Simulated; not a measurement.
In DFT-r²SCAN with PAW potentials, Ca in the bcc (W type) structure (Im-3m) relaxes to a = 4.425 Å.

Electronic character: metallic (no gap).

The bulk modulus is 17.5 GPa. The relaxed-ion elastic constants in GPa are C11 = 18.6, C12 = 17.1, C44 = 14.9.

This is a known high-temperature phase of the composition, computed here at zero pressure and temperature. The r²SCAN relaxation kept the symmetry of its start; its stability against distortions is not shown here. As this level gives no gap, shear constants depend on the k-mesh and smearing (Fermi–Dirac, 0.1 eV here).

Potentials: the earlier of the program's two PAW sets. The files were generated under PBE; for other functionals the program regenerates the frozen cores, and for LDA and PBEsol the local potential too.
